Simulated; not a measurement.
EuSi₂Pt₂ in space group I4/mmm (No. 139; Eu on 2b, Si on 4e, Pt on 4d), DFT-PBE with PAW potentials, all energies at zero smearing, with the estimated change up to a 700 eV cutoff added, with one set of potentials and settings (totals compare only within such a set). Cell of 5 atoms (1 Eu, 2 Si, 2 Pt): -35088.845 eV.

```
element                            reference phase  E (eV/atom)
-------  -----------------------------------------  -----------
Eu       Cmcm, 2 atoms in the cell, spin-polarised   -8766.4964
Si                      Fd-3m, 2 atoms in the cell    -635.8096
Pt                      Fm-3m, 1 atoms in the cell  -12523.0127
```

Formation energy per atom, worked out: (-35088.845 − 1×(-8766.4964) − 2×(-635.8096) − 2×(-12523.0127))/5 = -0.941 eV/atom (-91 kJ per mol of atoms), at 0 K, without zero-point energy or fitted corrections.

The workflow started from a Materials Project entry (that database holds measured and hypothetical structures alike); the Crystallography Open Database copy checked does not list it. Its standing as an ambient phase is unchecked. The PBE relaxation kept the symmetry of its start; its stability against distortions is not shown here. The final state is ferromagnetic, the only order run, not a proven ground state. Caveat: open 4f shells can settle in a state that is not the lowest. No Hubbard U is applied. The references are the lowest solids computed at this level, not always the standard phases. Scalar-relativistic: spin–orbit coupling is off unless named, which matters more the heavier the elements.

Potentials: the later of the program's two PAW sets.
